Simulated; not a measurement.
Input:

Input:
```yaml
crystal:
  lattice:
    - [2.9917880041, 0.0, 0.0]
    - [-1.4958940021, 2.5909644143, 0.0]
    - [0.0, 0.0, 26.0]
  periodic: [true, true, false]
  atoms:
    - { symbol: Sn, position: [0.0, 0.0, 0.5] }
kpoints:
  mp_grid: { grid: [24, 24, 1] }
hamiltonian:
  xc: r2scan
  dispersion: d4
  pseudopotentials: { kind: paw }
scf:
  occupations: { method: gaussian, width: 0.1 }
relax:
  f_tol: 0.005
  max_steps: 150
output:
  eigenvalues: true
  stress: true
  write_potential: true
  volumetric_format: []
```

Output (shortened):

```
WARN output.stress: scf.convergence.dr2_threshold = 1e-7 eV (the SCF's general default) is looser than the 1e-10 eV advised for a printed stress (1e-10 eV for …
Pseudopotential: Sn, paw, valence charge 14
Functional definition: r2SCAN
Crystal: 1 atoms, lattice volume = 201.542 Å³
Basis set: ecut = 500 eV, 5231 PW (Γ), exchange–correlation on 96×96×768 points (64 copies of the dense FFT grid, shifted against one another)
Bands: 11, of which v1, the nominal top of the filled ones, is band 7 counted from 1 (6 counted from 0)
Symmetry: 24 space group operations
Space group: P6/mmm (ITA 191), of the structure as read, at distance tolerance 5.9e-5 Å
k-points: 61 of 576
SCF iter   1: F=—  HF=-6037.885971 eV  |F-HF|=—  |Δ(HF+E_count)|=         —  Δρ=1.88e-3  dr2=3.72e-3  dr2_τ=9.67e-4  ethr=1.77e-3  ⟨swp⟩=10.6  Hψ=6666  notcnv=0
preconditioner: auto → LDOS
SCF iter   2: F=—  HF=-6037.895647 eV  |F-HF|=—  |Δ(HF+E_count)|=   9.68e-3  Δρ=8.82e-4  dr2=1.39e-3  dr2_τ=1.52e-5  ethr=2.66e-5  ⟨swp⟩=3.5  Hψ=2384  notcnv=0
SCF iter   3: F=—  HF=-6037.894768 eV  |F-HF|=—  |Δ(HF+E_count)|=   8.79e-4  Δρ=1.73e-4  dr2=4.79e-5  dr2_τ=6.46e-7  ethr=9.91e-6  ⟨swp⟩=2.5  Hψ=1383  notcnv=0
SCF iter   4: F=—  HF=-6037.894845 eV  |F-HF|=—  |Δ(HF+E_count)|=   7.76e-5  Δρ=2.82e-5  dr2=2.11e-6  dr2_τ=2.86e-8  ethr=3.42e-7  ⟨swp⟩=3.7  Hψ=1413  notcnv=0
iter 5 did not close the SCF: its close was put off for the readings that it lacked (scf_convergence_deferred on its scf_iter line)
SCF iter   5: F=-6037.894848 eV  HF=-6037.894848 eV  |F-HF|=2.46e-8  |Δ(HF+E_count)|=   2.75e-6  Δρ=2.61e-6  dr2=1.46e-8  dr2_τ=6.19e-10  ethr=1.51e-8  ⟨swp⟩=3.5  Hψ=1290  notcnv=0
SCF iter   6: F=-6037.894848 eV  HF=-6037.894848 eV  |F-HF|=3.54e-9  |Δ(HF+E_count)|=   2.68e-8  Δρ=5.48e-7  dr2=6.38e-10  dr2_τ=1.55e-11  ethr=1.05e-10  ⟨swp⟩=16.5  Hψ=7918  notcnv=0
SCF 1 converged in 6 iterations: F = -6037.894848 eV  dr2 = 6.38e-10
relax step   1: F+E_penalty+E_count = -6037.89484823 eV  Δ(F+E_penalty+E_count) = +0.000e0 eV  max|allowed force component| = 0.000e0 eV/Å  Δτ_max = 0.0000 Å  (6 SCF iters, accepted)
Crystal: 1 atoms, lattice volume = 201.542 Å³
iter 1 solved again at ethr=4.54e-12 eV; its pass at ethr=3.10e-3 eV (dr2=6.36e-10 eV) is discarded
SCF iter   1: F=—  HF=-6037.894848 eV  |F-HF|=—  |Δ(HF+E_count)|=         —  Δρ=5.48e-7  dr2=6.38e-10  dr2_τ=1.55e-11  ethr=4.54e-12  ⟨swp⟩=1.5  Hψ=4944  notcnv=0
preconditioner: auto → LDOS
SCF iter   2: F=-6037.894848 eV  HF=-6037.894848 eV  |F-HF|=9.46e-11  |Δ(HF+E_count)|=   3.75e-9  Δρ=2.81e-7  dr2=1.08e-10  dr2_τ=9.61e-13  ethr=4.54e-12  ⟨swp⟩=13.6  Hψ=5636  notcnv=0
SCF 2 converged in 2 iterations: F = -6037.894848 eV  dr2 = 1.08e-10
SCF converged after 2 iterations
Free energy (F): -6037.894848 eV
Harris-Foulkes:  -6037.894848 eV  (|F-HF|=9.46e-11)
Internal energy: -6037.892296 eV  (E = F + TS)
E sigma→0 (E₀):  -6037.893572 eV
Entropy (-TS):   -0.002552 eV (-2.552 meV/atom)
Fermi energy:    -4.364983 eV
--- Per-component energies (eV) ---
  E_band       = -303.321091
  E_kinetic    = 186.637884
  E_local      = -14216.807844  (includes V_loc(G=0)·N_el)
  E_nonlocal   = -32.973785
  E_hartree    = 7109.826028
  E_xc         = -374.911743
  E_vxc        = -105.085876  (∫ρ·V_xc dr)
  E_paw        = -4157.924904  (= ΣΔE_a)
  E_vpaw       = -361.710936  (= ΣTr[D̂ρ^β])
  E_aug_tail   =  0.000000  (compensation charges beyond the density's cutoff)
  E_vtau       = 6.967731  (kinetic-family band-sum trace: ∫τ·v_τ [+ j·A + Jᵃ·Aᵃ] dr)
  E_ewald      = 5447.578069
  E_disp       = -0.051322  (pairwise vdW)
  E_core_change = 0.735320  (= ΣΔE_core)
  E_smearing   = -0.002552  (= −TS)
  E_closure    =  0.000000  (closes the sum)
  Σ components = -6037.894848   (vs F -6037.894848, Δ=0.00e0)
  [band-id]    e_kinetic+e_local+e_nonlocal+2·e_hartree+e_vxc+e_vpaw+e_augmentation_tail+e_vtau = -303.320768   (vs E_band -303.321091, Δ=3.22e-4)
--- Forces (eV/Å), atoms counted from 1 ---
  atom   1  Sn     0.00000000     0.00000000     0.00000000
  max |Σ_I F_I| component: 0.0 eV/Å
--- 2D stress c σ (N/m, compression-positive) ---
        3.215497       0.000000       0.000000
        0.000000       3.215497       0.000000
        0.000000       0.000000       0.000000
  P = ½ c Tr σ = 3.2155 N/m
--- Band table (eV; the first three rows and the last of 61) ---
  k-point 0: bands = ["-26.8819", "-26.8225", "-26.8225", "-26.5445", "-26.5445", "-15.6457", "-7.3141", "-1.1441 (-1.1442°)", "-0.0574 (-0.0896°)", "0.4523", "0.8428"]
  k-point 1: bands = ["-26.8773", "-26.8239", "-26.8156", "-26.5485", "-26.5454", "-15.6031", "-7.2678", "-1.1057 (-1.1058°)", "-0.0181 (-0.0503°)", "0.4910", "0.8821"]
  k-point 2: bands = ["-26.8672", "-26.8245", "-26.7955", "-26.5604", "-26.5480", "-15.4749", "-7.1294", "-0.9907 (-0.9908°)", "0.1000 (0.0674°)", "0.6071", "0.9999"]
  k-point 60: bands = ["-26.7028", "-26.7028", "-26.6552", "-26.6552", "-26.5727", "-7.9662", "-6.4185", "-6.4185", "-1.1087", "2.7833", "2.7833"]
  ° read free of the cell's end (the report's vacuum.weakly_bound_levels)
--- Relaxed structure (1 steps of the walk, 1 accepted, 0 SCFs on fresh bases) ---
  F+E_penalty+E_count = -6037.89484823 eV   max|allowed force component| = 0.000e0 eV/Å
  cell:  # Å, volume = 201.5420 Å³
    - [2.991788004106846, 2.8867394893154775e-11, 0.0]
    - [-1.495894002078423, 2.5909644142796378, 0.0]
    - [0.0, 0.0, 26.0]
  atoms:
    - { symbol: Sn, position: [0.0, 0.0, 0.49999999999999994] }
```

Cost: around 50 core-seconds (rough) on shared cores.

This run is a variant of the relaxed cell: strain -4 % along x, -4 % along y, atoms relaxed.

The layer was typed in or built on a layer type; whether it exists free-standing was not checked. It is flat by the symmetry kept. The strained cell keeps its size and symmetry.

Potentials: the later of the program's two PAW sets.

The program is a plane-wave DFT code.
